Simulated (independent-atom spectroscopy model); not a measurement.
Microprobe k-ratios of HfRh₃

Material: HfRh₃, density 13.524 g/cm³ (from a cell in the Crystallography Open Database). k-ratios are calculated against notional pure-element standards by Monte Carlo with 8000 tracks; absorption is included, secondary fluorescence is not, and H to Be give no line.

Beam 15 keV at normal incidence, take-off angle 52.5°.

```
 line  mass share (%)  k-ratio  k / mass fraction  escaping fraction  mean depth (nm)
Hf Lα            36.6    0.333               0.91               0.98               80
Rh Lα            63.4    0.586               0.92               0.79              120
```

Run: 0.50 s of CPU time on 1 thread of Intel(R) Xeon(R) Processor @ 2.60GHz (shared host), peak memory 0.87 GiB. The time includes the standards where they had not yet been cached.
